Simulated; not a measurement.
The lowest calculated structure of BaF₂ and denser ones, each relaxed at zero pressure. Computed with PBEsol (plane waves to 420 eV, PAW, scalar-relativistic).

```json
[
 {"structure": "Fm-3m, cF12, fluorite type", "E − E(first row) (eV/atom)": "0", "V (Å³/atom)": "19.27"},
 {"structure": "Pnma, oP12", "E − E(first row) (eV/atom)": "0.032", "V (Å³/atom)": "17.46"},
 {"structure": "P6₃/mmc, hP6", "E − E(first row) (eV/atom)": "0.117", "V (Å³/atom)": "16.43"}
]
```

Q: Estimate from H = E + PV, with the volumes held at these values, the pressure at which each denser structure becomes favourable over the fluorite type. Which of these comes first?

A: The enthalpies cross at P = ΔE / (−ΔV); 1 eV/Å³ is 160.2 GPa.
- Pnma, oP12: 0.032 / (19.27 − 17.46) × 160.2 ≈ 2.8 GPa
- P6₃/mmc, hP6: 0.117 / (19.27 − 16.43) × 160.2 ≈ 6.6 GPa

First among these: Pnma, oP12, near 2.8 GPa. Where P6₃/mmc crosses the fluorite type, Pnma is still lower in enthalpy, so P6₃/mmc becomes the most stable of the three only at a higher pressure. This leaves out the compression of both phases, so the common tangent of the full E(V) curves can lie elsewhere, the more so the higher the pressure.

Each run could gain symmetry but not lose that of its start, so entries can be saddle points.  Static energies at zero pressure. No spin polarisation in the result. Gaps of cells over 8 atoms come from the SCF mesh and high-symmetry points alone.
